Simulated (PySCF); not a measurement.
# F3S+ (SMILES F[S+](F)F): properties at several levels of theory

**Molecular properties.** Highest occupied level: -23.34 eV (HF/def2-TZVPD, PySCF) [1]. Highest occupied level: -17.46 eV (PBE/def2-TZVPD, PySCF) [1]. Mean static polarisability: 18.3 bohr³ (HF/def2-TZVPD, PySCF) [1]. Mean static polarisability: 20.8 bohr³ (PBE/def2-TZVPD, PySCF) [1]. Orbital gap: 18.51 eV (HF/def2-TZVPD, PySCF) [1]. Orbital gap: 7.27 eV (PBE/def2-TZVPD, PySCF) [1].

[1] gas phase, geometry B3LYP-D3(BJ)/def2-TZVP.

Read each number with its level of theory.
